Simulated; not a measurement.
How far is this Ga3PN2 from the hull?

The calculation used DFT PBE, scalar-relativistic, plane waves, PAW. All cells share a 420 eV cutoff and Γ-centred k meshes spaced at most about 0.3 Å⁻¹ (about 0.25 or finer for metals, 2π included). No spin polarisation.

Energies over the elements count from the elements' standard structures at the same level (N₂ as a molecule), with no fitted energy shifts. The references include black phosphorus.

These are static total energies at zero pressure. The reference form of P is held partly by dispersion forces, which this level lacks.

The competitors are the elements and 4 reference phases of this chemical system (from databases or known types: Ga2PN, GaN, GaP, P3N5), relaxed at the same level; other known phases may be missing.

The candidate was reached from: Li3GdBi2 type (P-3m1).

Space group P-3m1 (No. 164). a = 3.164 Å, b = 3.164 Å, c = 8.383 Å, α = 90.00°, β = 90.00°, γ = 120.00°
| atom | site | symmetry | x | y | z |
| --- | --- | --- | --- | --- | --- |
| Ga | 1b | -3m. | 0.0000 | 0.0000 | 0.5000 |
| Ga | 2d | 3m. | 0.6667 | 0.3333 | 0.7905 |
| P | 1a | -3m. | 0.0000 | 0.0000 | 0.0000 |
| N | 2d | 3m. | 0.6667 | 0.3333 | 0.3514 |

Q: Into what would it decompose?

A: Its formation energy is 0.180 eV/atom. The lowest competing mixture at this composition is this:

```json
{"phase": "GaN", "space group": "P6_3mc (No. 186)", "source": "Materials Project", "share of atoms": "0.6667", "ΔE_f (eV/atom)": "-0.443"}
{"phase": "GaP", "space group": "F-43m (No. 216)", "source": "Materials Project", "share of atoms": "0.3333", "ΔE_f (eV/atom)": "-0.432"}
```

The mixture lies at -0.439 eV/atom, and the candidate lies 0.62 eV/atom above it. The candidate matches no cell in the subsets of the Crystallography Open Database and the Materials Project at hand. The margin is far too high for a likely synthesis.
